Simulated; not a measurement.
A plane-wave DFT run (scalar-relativistic PAW potentials unless the input names others): input and command.

```yaml
crystal:
  lattice:
    - [3.3223495616, 0.0, 0.0]
    - [0.0, 3.3223495616, 0.0]
    - [0.0, 0.0, 3.3223495616]
  atoms:
    - { symbol: Zr, position: [0.5, 0.5, 0.5] }
    - { symbol: Zn, position: [0.0, 0.0, 0.0] }
basis:
  ecutwfc: 500
kpoints:
  mp_grid: { grid: [16, 16, 16] }
hamiltonian:
  xc: r2scan
  pseudopotentials: { kind: nc }
scf:
  occupations: { method: gaussian, width: 0.1 }
  max_iter: 60
output:
  forces: true
  eigenvalues: true
  stress: true
relax:
  adjacent_minimum: "off"
  f_tol: 0.01
  max_steps: 80
  cell: { stress_tol: 0.05 }
magnetization:
  spin_polarized: true
  spin_orbit: true
```

```bash
dft run input.yaml --threads 1 --pin off --max-ram 2560MiB --backend cpu --events-out ev --progress --plain --runs-dir out
```

**Question.** What is wrong with this input?

**Answer.** The program refuses it, because of spin-orbit coupling on scalar files and without noncollinear: true (magnetization: not typed → {"spin_polarized": true, "spin_orbit": true}; hamiltonian.pseudopotentials: not typed → {"kind": "nc"}). Without those keys it is accepted.

Abridged log:
```
Error: 2 input errors — fix all and re-run
  1. inconsistent input (magnetization.spin_orbit, magnetization.noncollinear): true requires noncollinear: true — spin–orbit coupling acts on 2-spinor wavefunctions; set both flags
  2. inconsistent input (magnetization.spin_orbit, hamiltonian.pseudopotentials.kind): true requires a fully-relativistic hamiltonian.pseudopotentials.kind (nc_fr or paw_fr), or kind: all_electron without datasets and paw, which then solves Dirac's equation on LAPW. paw_fr resolves this project's PAW files (source: dft) by j as it reads them
```